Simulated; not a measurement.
SiRu:
```
SiRu
1.0
    4.70638     0.00000     0.00000
    0.00000     4.70638     0.00000
    0.00000     0.00000     4.70638
Si Ru
4 4
Direct
  0.16241   0.33759   0.66241
  0.33759   0.66241   0.16241
  0.66241   0.16241   0.33759
  0.83759   0.83759   0.83759
  0.87054   0.62946   0.37054
  0.62946   0.37054   0.87054
  0.37054   0.87054   0.62946
  0.12946   0.12946   0.12946
```

Relaxed with r²SCAN.

Problem. Give the optical modes at the zone centre with their infrared activity from DFPT, the unnamed program at the r²SCAN level (PAW).

Solution. Transverse frequencies, without the LO–TO term; a row sums one degenerate level.

```tsv
ω (cm⁻¹)	degeneracy	IR ((D/Å)²/amu)	activity	symmetry
166	1	0.00	IR-inactive	A
175	2	0.00	IR-inactive	E
202	3	11.38	IR	T
263	3	0.09	IR	T
305	2	0.00	IR-inactive	E
306	3	71.46	IR	T
318	3	84.34	IR	T
406	1	0.00	IR-inactive	A
446	3	69.79	IR	T
```

Problem. How high does the top mode go among those that the LO–TO term moves?

Solution. 467 cm⁻¹ for q along x.

Space group P2_13. The cell was relaxed with r²SCAN under the symmetry of its start; phonons on a q-mesh show no instability. No spin polarisation was allowed.

Potentials: the earlier of the program's two PAW sets.
